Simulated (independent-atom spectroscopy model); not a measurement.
**Er₂Mg: electron backscattering and penetration**

Material: Er₂Mg, density 7.031 g/cm³ (from a DFT-relaxed cell). Monte Carlo simulation with 6000 electron tracks, free-atom Dirac elastic cross sections and the Joy-Luo stopping power; no straggling, secondaries or channelling.

Beam tilt 60° from the normal.

```
beam (keV)  backscatter coefficient  mean exit energy / beam energy  depth holding 99 % of tracks (nm)  median deposition depth (nm)  radius holding 90 % of exits (nm)
        10                     0.59                            0.81                                430                           110                                240
        15                     0.61                            0.82                                800                           210                                440
        20                     0.61                            0.83                               1300                           330                                690
```

Run: 0.93 s of CPU time on 1 thread of Intel(R) Xeon(R) Processor @ 2.60GHz (shared host), peak memory 0.87 GiB.
